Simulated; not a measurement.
The relaxed structure here is a generated cell of Ge: the first start was made by placing the elements on the sites of a structure type, and the end was not matched to a known phase here, so it may be hypothetical. Known forms of Ge include space group No. 227.

The end point of a relaxation of Ge. Space group Pm-3n (No. 223). Level of theory: PBEsol (plane waves to 420 eV, PAW, scalar-relativistic).

```cif
data_Ge8
_chemical_formula_sum 'Ge8'
_space_group_name_H-M_alt 'Pm-3n'
_space_group_IT_number 223
_space_group_name_Hall '-P 4n 2 3'
_cell_length_a 5.32288
_cell_length_b 5.32288
_cell_length_c 5.32288
_cell_angle_alpha 90.000
_cell_angle_beta 90.000
_cell_angle_gamma 90.000
loop_
_atom_site_label
_atom_site_type_symbol
_atom_site_symmetry_multiplicity
_atom_site_Wyckoff_symbol
_atom_site_fract_x
_atom_site_fract_y
_atom_site_fract_z
_atom_site_occupancy
Ge1 Ge 6 c 0.00000 0.50000 0.25000 1
Ge2 Ge 2 a 0.00000 0.00000 0.00000 1
```

```yaml
volume_per_atom: 18.85 Å³
density: 6.40 g/cm³
band_gap: no gap (metallic)
Density of states at the Fermi level: about 0.54 states/eV/atom (0.05 eV Fermi–Dirac broadening, 9×9×9 k-mesh)
shortest_distances: Ge–Ge 2.66 Å
k-mesh: 9×9×9
```

Band energies at high-symmetry points (eV from the Fermi level; labels of this space group; no spin-orbit coupling), from −5 eV up to 1.6 eV:

```csv
point,energies
Γ,-3.55 -3.55 -3.10 -3.10 -3.10 -1.95 -1.95 -1.95 -0.60 -0.60 -0.60 -0.08
X,-2.81 -2.81 -1.93 -1.93 -0.83 -0.83 -0.01 -0.01 0.61 0.61
M,-4.93 -4.00 -4.00 -3.27 -0.50 -0.43 0.27 0.27 0.37 0.37 1.05 1.33
R,0.18 0.18 0.18 0.18 0.18 0.18 0.77 0.77
```

No spin polarisation in the result.

The run could not lower the symmetry of its start; a shaken copy of this end point relaxes with PBEsol to Pm-3m (No. 221), 0.14 eV/atom lower.
